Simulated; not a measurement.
Energy ranking of ZnSeO3 structures

These are results of DFT PBE, scalar-relativistic, plane waves, PAW, not measurements. All cells share a 420 eV cutoff and Γ-centred k meshes spaced at most about 0.3 Å⁻¹ (about 0.25 or finer for metals, 2π included). No spin polarisation.

Formation energies are uncorrected and refer to the elements' standard structures at the same level (O₂ as a molecule).

These are static total energies at zero pressure. Only the structures computed here compete, so a lower one can exist. No dispersion correction is applied, so the spacing and binding between layers, chains or molecules are poorly described (P4mm), and this can change margins and order among such cells. Kohn–Sham gaps at this level usually fall short of measured ones. The zero gap of P4mm, Pm-3m at 11.9 Å³/atom, Pm-3m at 11.4 Å³/atom may come from the functional, which often closes small gaps. The reference form of Se is held partly by dispersion forces, which this level lacks.

Invented guesses and database cells were relaxed alike, and ends that match in structure were merged. ΔE counts from the first row. Coordination counts O atoms around Se and Zn (those within 1.25 times the shortest such distance or 1.15 times the sum of covalent radii, 1.27 where that leaves under three; a plus sign parts nearer from farther groups; the shortest distance is added where it exceeds 1.18 times the sum of covalent radii). The ends were matched against large subsets of the Crystallography Open Database and the Materials Project, so a missing match doesn't prove that a structure is unreported.

```csv
#,reached from,type and space group,atoms,Å³/atom,coordination,ΔE (meV/atom),gap on mesh (eV),in databases,checks
1,a Materials Project cell,Pbca (No. 61),40,14.4,"Zn 5, Se 3",0,3.97,"Materials Project, matches COD",-
2,MnInF3 type (P1),P1 (No. 1),5,16.2,"Zn 4, Se 3",21,3.68,no match,no imaginary mode at Γ (other wave vectors untested)
3,TlAgF3 type (Cm),Cm (No. 8),5,15.6,"Zn 3+2, Se 3",30,3.65,no match,-
4,ZrPbO3 type (Amm2),Amm2 (No. 38),5,14.6,"Zn 4, Se 1+4",221,1.82,no match,-
5,VPbO3 type (P4mm),P4mm (No. 99),5,12.3,"Zn 1+4, Se 4",591,0.00,no match,-
6,NaTcO3 type (Pm-3m),"cubic perovskite, Pm-3m (No. 221)",5,11.9,"Zn 12 from 2.8 Å, Se 6",858,0.00,no match,-
7,Rb3AuO type (Pm-3m),"cubic perovskite, Pm-3m (No. 221)",5,11.4,"Zn 6, Se 12 from 2.7 Å",1276,0.00,no match,-
```

The lowest: Space group Pbca (No. 61), orthorhombic, a = 6.375 Å, b = 12.008 Å, c = 7.540 Å. Zn has 3 O at 1.99–2.03 Å, 1 O at 2.15 Å and 1 O at 2.28 Å; Se has 3 O at 1.71–1.76 Å; O on its first site is surrounded by 1 Se at 1.76 Å, 1 Zn at 1.99 Å and 1 Zn at 2.28 Å; O on its second site is surrounded by 1 Se at 1.74 Å, 1 Zn at 2.03 Å and 1 Zn at 2.15 Å; around O on its third site lie 1 Se at 1.71 Å and 1 Zn at 2.00 Å. Its energy over the elements is −1.071 eV/atom. It is a structure that the Crystallography Open Database (COD) lists.

Space group Pbca (No. 61). a = 6.375 Å, b = 12.008 Å, c = 7.540 Å, α = 90.00°, β = 90.00°, γ = 90.00°
```csv
atom,site,symmetry,x,y,z
Zn,8c,1,0.8670,0.4050,0.3909
Se,8c,1,0.8890,0.3574,0.9641
O,8c,1,0.0135,0.0940,0.6573
O,8c,1,0.6590,0.0649,0.4743
O,8c,1,0.7973,0.2307,0.0333
```

The second: Space group P1 (No. 1), triclinic, a = 3.705 Å, b = 4.779 Å, c = 4.805 Å, α = 75.0°, β = 82.4°, γ = 82.7°. Zn is surrounded by 4 O at 1.97–2.04 Å; Se has 3 O at 1.72–1.78 Å; O on its first site has 1 Se at 1.78 Å and 2 Zn at 2.04 Å; O on its second site has 1 Se at 1.72 Å and 1 Zn at 1.97 Å; 1 more site not described. Counting O atoms around Se and Zn, the first has Zn 5, Se 3 and the second has Zn 4, Se 3. Cells relaxed within their symmetry can be saddle points.

```
Zn Se O
1.0
     3.70457    0.00000    0.00000
     0.61101    4.73978    0.00000
     0.63561    1.17540    4.61517
Zn Se O
1 1 3
Direct
  0.54016 0.48151 0.46604
  0.85114 0.82885 0.81376
  0.00266 0.59196 0.58259
  0.55483 0.05373 0.58620
  0.55119 0.60395 0.04142
```

Some structure types and database cells were kept out of the candidates from the start, so a known form may be missing.
